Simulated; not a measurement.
Is this K4YSn stable against decomposition?

Method: DFT PBE, scalar-relativistic, plane waves, PAW. All cells share a 420 eV cutoff and Γ-centred k meshes spaced at most about 0.3 Å⁻¹ (about 0.25 or finer for metals, 2π included). No spin polarisation.

The zero of energy is the elements' standard structures at the same level; no fitted shifts are applied. The references include grey tin.

These are static total energies at zero pressure.

The competitors are the elements and 13 reference phases of this chemical system (from databases or known types, among them K3Sn, K4Sn23, K4Sn9, KSn, KSn2, KSn3, Y11Sn10, Y3Sn), relaxed at the same level; other known phases may be missing.

The candidate was reached from: TaTiB4 type (P6/mmm).

```
CELL_PARAMETERS angstrom
6.56511 0.00000 0.00000
-3.28255 5.68555 0.00000
0.00000 0.00000 6.84349
ATOMIC_POSITIONS crystal
K 0.33333 0.66667 0.73679
K 0.33333 0.66667 0.26321
K 0.66667 0.33333 0.73679
K 0.66667 0.33333 0.26321
Y 0.00000 0.00000 0.00000
Sn 0.00000 0.00000 0.50000
```

Question: Where does it stand against these competitors?

Answer: Not stable. Its formation energy is 0.166 eV/atom. The lowest competing mixture at this composition is this:

```csv
phase,space group,source,share of atoms,ΔE_f (eV/atom)
K,-,element,0.6333,-0.0013
KSn,I4_1/acd (No. 142),Materials Project,0.0667,-0.302
Y5Sn4,Pnma (No. 62),Materials Project,0.3000,-0.791
```

The lowest database cell of K (-0.0013) lies slightly below the reference, hence the non-zero entry.

The mixture lies at -0.258 eV/atom, and the candidate lies 0.42 eV/atom above it. The candidate matches no cell in the subsets of the Crystallography Open Database and the Materials Project at hand. The margin is far too high for a likely synthesis.
